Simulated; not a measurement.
A starting guess for AlP:

```xyz
4
Lattice="3.6615 0.0000 0.0000 -1.8307 3.1709 0.0000 0.0000 0.0000 5.1032" Properties=species:S:1:pos:R:3 pbc="T T T"
Al     0.0000     0.0000     0.0000
Al     0.0000     0.0000     2.5516
P      0.0000     2.1140     1.2758
P      1.8307     1.0570     3.8274
```

Q: What pressure does plane-wave PAW PBE find here?

A: 12.4 GPa.

Q: Cell and atoms are relaxed under the start's symmetry. What changes?

A: The volume grows by 9.7 % and the energy changes by -157 meV/atom; space group P6_3/mmc. Structure at the end of this first relaxation, on a coarse k-mesh:
```xyz
4
Lattice="3.5970 0.0000 0.0000 -1.7985 3.1151 0.0000 0.0000 0.0000 5.8021" Properties=species:S:1:pos:R:3 pbc="T T T"
Al     0.0000     0.0000     0.0000
Al     0.0000     0.0000     2.9011
P      0.0000     2.0767     1.4505
P      1.7985     1.0384     4.3516
```

The starting cell was built by putting these elements on the sites of the NiAs structure type, which AlP is known to take under high pressure. It is not the phase usual at ambient conditions (space group No. 216). Symmetry was held in the PBE relaxation; its stability against distortions is not shown here.

Potentials: the later of the program's two PAW sets.
